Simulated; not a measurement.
TePb₂S in space group R-3m (No. 166; Te on 3b, Pb on 6c, S on 3a), plane-wave PAW PBE, all energies at zero smearing, with the estimated change up to a 700 eV cutoff added, with one set of potentials and settings (totals compare only within such a set). Cell of 4 atoms (1 Te, 2 Pb, 1 S): -31696.672 eV.

```tsv
element	reference phase	E (eV/atom)
Te	P3_221, 3 atoms in the cell	-6979.9590
Pb	Fm-3m, 1 atoms in the cell	-11906.4191
S	Fddd, 32 atoms in the cell	-902.0599
```

Formation energy per atom, worked out: (-31696.672 − 1×(-6979.9590) − 2×(-11906.4191) − 1×(-902.0599))/4 = -0.454 eV/atom (-44 kJ per mol of atoms), at 0 K, without zero-point energy or fitted corrections.

The first step of the workflow began from a Materials Project structure, measured or hypothetical; the Crystallography Open Database copy checked does not list it. Its standing as an ambient phase is unchecked. The PBE relaxation kept the symmetry of its start; of distortions, only those at the zone centre were tested. The references are the lowest solids computed at this level, not always the standard phases. Scalar-relativistic: spin–orbit coupling is off unless named, which matters more the heavier the elements.

Potentials: the later of the program's two PAW sets.
